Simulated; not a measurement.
Consider the following.

Al3BC3:
```
CELL_PARAMETERS angstrom
      5.90097     0.00000     0.00000
     -2.95048     5.11039     0.00000
      0.00000     0.00000    15.86180
ATOMIC_POSITIONS crystal
  Al 0.00000 0.32055 0.62271
  Al 0.67945 0.00000 0.12271
  Al 0.67945 0.67945 0.62271
  Al 0.00000 0.67945 0.12271
  Al 0.32055 0.00000 0.62271
  Al 0.32055 0.32055 0.12271
  Al 0.34680 0.34680 0.37770
  Al 0.00000 0.34680 0.87770
  Al 0.65320 0.00000 0.37770
  Al 0.65320 0.65320 0.87770
  Al 0.00000 0.65320 0.37770
  Al 0.34680 0.00000 0.87770
  Al 0.66667 0.33333 0.23902
  Al 0.33333 0.66667 0.73902
  Al 0.33333 0.66667 0.23902
  Al 0.66667 0.33333 0.73902
  Al 0.00000 0.00000 0.76622
  Al 0.00000 0.00000 0.26622
  B  0.00000 0.00000 0.99046
  B  0.00000 0.00000 0.49046
  B  0.33333 0.66667 0.00615
  B  0.66667 0.33333 0.50615
  B  0.66667 0.33333 0.00615
  B  0.33333 0.66667 0.50615
  C  0.00000 0.00000 0.90028
  C  0.00000 0.00000 0.40028
  C  0.33333 0.66667 0.09702
  C  0.66667 0.33333 0.59702
  C  0.66667 0.33333 0.09702
  C  0.33333 0.66667 0.59702
  C  0.66693 0.66693 0.75014
  C  0.00000 0.66693 0.25014
  C  0.33307 0.00000 0.75014
  C  0.33307 0.33307 0.25014
  C  0.00000 0.33307 0.75014
  C  0.66693 0.00000 0.25014
  C  0.00000 0.00000 0.08143
  C  0.00000 0.00000 0.58143
  C  0.33333 0.66667 0.91538
  C  0.66667 0.33333 0.41538
  C  0.66667 0.33333 0.91538
  C  0.33333 0.66667 0.41538
```

This is the PBEsol-relaxed structure. Tensor components refer to the Cartesian frame of this cell.

### Question
All from plane-wave PAW PBEsol, unless another level is named. Give the Debye temperature from the elastic constants.

### Answer
668 K.

### Question
Next, the piezoelectric stress constants (proper, relaxed ions, C/m²)?

### Answer
e31 = e32 = 0.04, e33 = -0.31.

Space group P6_3cm. The workflow started from a Materials Project entry (that database holds measured and hypothetical structures alike); the Crystallography Open Database copy checked does not list it. Its standing as an ambient phase is unchecked. Symmetry was held in the PBEsol relaxation; its stability against distortions is not shown here. Signs of piezoelectric constants follow the polarity of the cell as given.

Potentials: the earlier of the program's two PAW sets. The files were generated under PBE; for other functionals the program regenerates the frozen cores, and for LDA and PBEsol the local potential too.
